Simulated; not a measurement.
A run. Input:

Input:
```yaml
crystal:
  lattice:
    - [-3.527778074, 3.5866600614, 5.0240124052]
    - [3.527778074, -3.5866600614, 5.0240124052]
    - [3.527778074, 3.5866600614, -5.0240124052]
  atoms:
    - { symbol: Al, position: [0.0, 0.0, 0.5] }
    - { symbol: Al, position: [0.0, 0.5, 0.0] }
    - { symbol: Cu, position: [0.3824857668, 0.6324857668, 0.75] }
    - { symbol: Cu, position: [0.6175142332, 0.3675142332, 0.25] }
    - { symbol: Sn, position: [0.0, 0.0, 0.0] }
    - { symbol: Sn, position: [0.5, 0.0, 0.5] }
    - { symbol: S, position: [0.2404687848, 0.7366435193, 0.9961747345] }
    - { symbol: S, position: [0.7595312152, 0.2633564807, 0.0038252655] }
    - { symbol: S, position: [0.2404687848, 0.2442940502, 0.5038252655] }
    - { symbol: S, position: [0.7595312152, 0.7557059498, 0.4961747345] }
    - { symbol: S, position: [0.2295325935, 0.7487635389, 0.4807690546] }
    - { symbol: S, position: [0.7704674065, 0.2512364611, 0.5192309454] }
    - { symbol: S, position: [0.7679944843, 0.7487635389, 0.0192309454] }
    - { symbol: S, position: [0.2320055157, 0.2512364611, 0.9807690546] }
kpoints:
  mp_grid: { grid: [6, 6, 6] }
  band_path:
    path:
      - [[0.0, 0.0, 0.0], [0.5, 0.5, -0.5], [0.3732653791, 0.6267346209, -0.3732653791]]  # Γ-X-F_2
      - [[-0.3732653791, 0.3732653791, 0.3732653791], [0.0, 0.0, 0.0], [0.3774145533, -0.3774145533, 0.3774145533]]  # Σ_0-Γ-Y_0
      - [[0.6225854467, 0.3774145533, -0.3774145533], [0.5, 0.5, -0.5]]  # U_0-X
      - [[0.0, 0.0, 0.0], [0.0, 0.5, 0.0], [0.25, 0.25, 0.25], [0.5, 0.0, 0.0], [0.0, 0.0, 0.0], [0.0, 0.0, 0.5], [0.25, 0.25, 0.25]]  # Γ-R-W-S-Γ-T-W
      - [VBM, CBM]
    npoints: 5
basis: { xc_grid: 2 }
hamiltonian:
  xc: lda
  pseudopotentials: { kind: paw }
scf:
  n_extra_bands: 28
  convergence: { dr2_threshold: 0.0000000001 }
  occupations: { method: fixed }
checkpoint: { write: static.run }
output:
  forces: true
  stress: true
  eigenvalues: true
  cutoff_correction: 700 eV
  dos:
    e_range: [-15.0, 12.0]
    de: 0.05
    nscf_kmesh: { grid: [9, 9, 9] }
    projected: { site_lists: { cell: [Al, Cu, S, Sn] } }
```

Output (shortened):

```
Pseudopotential: Al, paw, valence charge 3
Pseudopotential: Cu, paw, valence charge 19
Pseudopotential: Sn, paw, valence charge 14
Pseudopotential: S, paw, valence charge 6
Functional definition: SPW92
Crystal: 14 atoms, lattice volume = 254.274 Å³
Basis set: ecut = 420 eV, 4969 PW (Γ), exchange–correlation on 96×96×96 points (8 copies of the dense FFT grid, shifted against one another)
Bands: 88, of which v1, the nominal top of the filled ones, is band 60 counted from 1 (59 counted from 0)
Symmetry: 8 space group operations
Space group: Imma (ITA 74), of the structure as read, at distance tolerance 6.3e-5 Å
k-points: 46 of 216
SCF iter   1: F=—  HF=-32862.336322 eV  |F-HF|=—  |Δ(HF+E_count)|=         —  Δρ=9.26e-3  dr2=1.34e-1  ethr=1.77e-3  ⟨swp⟩=4.9  Hψ=13965  notcnv=0  defer=1188
preconditioner: auto → Resta (q_TF=auto, 2.407 Å⁻¹)
SCF iter   2: F=—  HF=-32862.323621 eV  |F-HF|=—  |Δ(HF+E_count)|=   1.27e-2  Δρ=7.78e-3  dr2=1.26e-1  ethr=1.11e-4  ⟨swp⟩=2.0  Hψ=7544  notcnv=0  defer=1196
SCF iter   3: F=—  HF=-32862.303919 eV  |F-HF|=—  |Δ(HF+E_count)|=   1.97e-2  Δρ=5.10e-3  dr2=3.77e-2  ethr=1.05e-4  ⟨swp⟩=2.0  Hψ=5796  notcnv=0  defer=1196
SCF iter   4: F=—  HF=-32862.297102 eV  |F-HF|=—  |Δ(HF+E_count)|=   6.82e-3  Δρ=2.13e-3  dr2=6.74e-3  ethr=3.14e-5  ⟨swp⟩=2.0  Hψ=4768  notcnv=0  defer=1192
SCF iter   5: F=—  HF=-32862.295708 eV  |F-HF|=—  |Δ(HF+E_count)|=   1.39e-3  Δρ=4.10e-4  dr2=2.88e-4  ethr=5.61e-6  ⟨swp⟩=2.0  Hψ=4009  notcnv=0  defer=1189
SCF iter   6: F=—  HF=-32862.295656 eV  |F-HF|=—  |Δ(HF+E_count)|=   5.21e-5  Δρ=3.76e-5  dr2=5.62e-6  ethr=2.40e-7  ⟨swp⟩=2.0  Hψ=4192  notcnv=0  defer=1012
SCF iter   7: F=—  HF=-32862.295545 eV  |F-HF|=—  |Δ(HF+E_count)|=   1.11e-4  Δρ=1.36e-5  dr2=4.22e-7  ethr=4.68e-9  ⟨swp⟩=2.0  Hψ=4833  notcnv=0  defer=1012
SCF iter   8: F=—  HF=-32862.295545 eV  |F-HF|=—  |Δ(HF+E_count)|=   8.97e-9  Δρ=3.83e-6  dr2=3.14e-8  ethr=3.52e-10  ⟨swp⟩=2.1  Hψ=4564  notcnv=0  defer=1012
SCF iter  12: F=-32862.295545 eV  HF=-32862.295545 eV  |F-HF|=1.46e-11  |Δ(HF+E_count)|=  2.91e-11  Δρ=3.28e-8  dr2=2.67e-12  ethr=1.00e-12  ⟨swp⟩=3.0  Hψ=11357  notcnv=0
SCF 1 converged in 12 iterations: F = -32862.295545 eV  dr2 = 2.67e-12
NSCF: frozen V_eff on 46 k-points
NSCF: frozen V_eff on 46 k-points
NSCF: frozen V_eff on 46 k-points
NSCF: frozen V_eff on 46 k-points
NSCF: frozen V_eff on 27 k-points
NSCF: frozen V_eff on 10 k-points
NSCF: frozen V_eff on 36 k-points
NSCF: frozen V_eff on 22 k-points
NSCF: frozen V_eff on 30 k-points
NSCF: frozen V_eff on 10 k-points
NSCF: frozen V_eff on 14 k-points
NSCF: frozen V_eff on 6 k-points
NSCF: frozen V_eff on 14 k-points
NSCF: frozen V_eff on 6 k-points
NSCF: frozen V_eff on 65 k-points
NSCF: frozen V_eff on 125 k-points
SCF converged after 12 iterations
Free energy (F): -32862.295545 eV
Harris-Foulkes:  -32862.295545 eV  (|F-HF|=1.46e-11)
Internal energy: -32862.295545 eV  (E = F + TS)
E sigma→0 (E₀):  -32862.295545 eV
Estimated correction to a cutoff of 700 eV: -0.018250 eV
Fermi energy:    8.223641 eV
--- Per-component energies (eV) ---
  E_band       = -1129.501490
  E_kinetic    = 1898.871616
  E_local      = -15182.756912  (includes V_loc(G=0)·N_el)
  E_nonlocal   = 1001.524156
  E_hartree    = 7022.652453
  E_xc         = -1788.690766
  E_vxc        = -1194.865438  (∫ρ·V_xc dr)
  E_paw        = -16632.104243  (= ΣΔE_a)
  E_vpaw       = -1697.580115  (= ΣTr[D̂ρ^β])
  E_aug_tail   = 0.000421  (compensation charges beyond the density's cutoff)
  E_ewald      = -9184.878400
  E_core_change = 3.086130  (= ΣΔE_core)
  E_smearing   =  0.000000  (= −TS)
  E_closure    =  0.000000  (closes the sum)
  Σ components = -32862.295545   (vs F -32862.295545, Δ=0.00e0)
  [band-id]    e_kinetic+e_local+e_nonlocal+2·e_hartree+e_vxc+e_vpaw+e_augmentation_tail = -1129.501367   (vs E_band -1129.501490, Δ=1.24e-4)
--- Forces (eV/Å), atoms counted from 1 ---
  atom   1  Al     0.00000000     0.00000000     0.00000000
  atom   2  Al     0.00000000     0.00000000     0.00000000
  atom   3  Cu     0.00000000     0.00000000     0.00158892
  atom   4  Cu     0.00000000     0.00000000    -0.00158892
  atom   5  Sn     0.00000000     0.00000000     0.00000000
  atom   6  Sn     0.00000000     0.00000000     0.00000000
  atom   7  S     -0.00016676     0.00000000    -0.00040213
  atom   8  S      0.00016676     0.00000000     0.00040213
  atom   9  S      0.00016676     0.00000000    -0.00040213
  atom  10  S     -0.00016676     0.00000000     0.00040213
  atom  11  S      0.00000000    -0.00081137     0.00013142
  atom  12  S      0.00000000     0.00081137    -0.00013142
  atom  13  S      0.00000000     0.00081137     0.00013142
  atom  14  S      0.00000000    -0.00081137    -0.00013142
  max |Σ_I F_I| component: 1.73e-18 eV/Å
--- Stress (GPa, compression-positive) ---
       -0.006680       0.000000       0.000000
        0.000000       0.000758       0.000000
        0.000000       0.000000       0.001088
  P = ⅓ Tr σ = -0.0016 GPa (-0.016 kbar)
--- Band table (eV; the first three rows and the last of 46) ---
  k-point 0: bands = ["-102.6620", "-102.6620", "-60.5212", "-60.5212", "-60.5055", "-60.5055", "-60.4617", "-60.4617", "-13.3667", "-13.3420", "-13.2819", "-13.2767", "-13.2499", "-13.2185", "-13.1986", "-13.1926", "-13.1862", "-13.1777", "-6.5531", …
  k-point 1: bands = ["-102.6620", "-102.6620", "-60.5212", "-60.5212", "-60.5055", "-60.5055", "-60.4617", "-60.4617", "-13.3608", "-13.3364", "-13.2844", "-13.2829", "-13.2473", "-13.2165", "-13.2019", "-13.1922", "-13.1867", "-13.1821", "-6.4484", …
  k-point 2: bands = ["-102.6620", "-102.6620", "-60.5212", "-60.5212", "-60.5055", "-60.5055", "-60.4617", "-60.4617", "-13.3446", "-13.3222", "-13.2995", "-13.2922", "-13.2394", "-13.2120", "-13.2108", "-13.1921", "-13.1911", "-13.1879", "-6.1466", …
  k-point 45: bands = ["-102.6620", "-102.6620", "-60.5212", "-60.5212", "-60.5055", "-60.5055", "-60.4617", "-60.4617", "-13.3664", "-13.3419", "-13.2821", "-13.2768", "-13.2500", "-13.2185", "-13.1986", "-13.1921", "-13.1866", "-13.1778", "-5.8405", …
```

Cost: about 8 core-minutes (a rough figure) on shared cores.

The first step of the workflow began from a Materials Project structure, measured or hypothetical; the Crystallography Open Database copy checked does not list it. Whether it is the stable phase at ambient conditions was not checked. The LDA relaxation kept the symmetry of its start; whether a distortion lowers the energy is not shown. The run is not spin-polarised. Scalar-relativistic: spin–orbit coupling is off unless named, which matters more the heavier the elements.

Potentials: the later of the program's two PAW sets.

The program is a plane-wave DFT code.
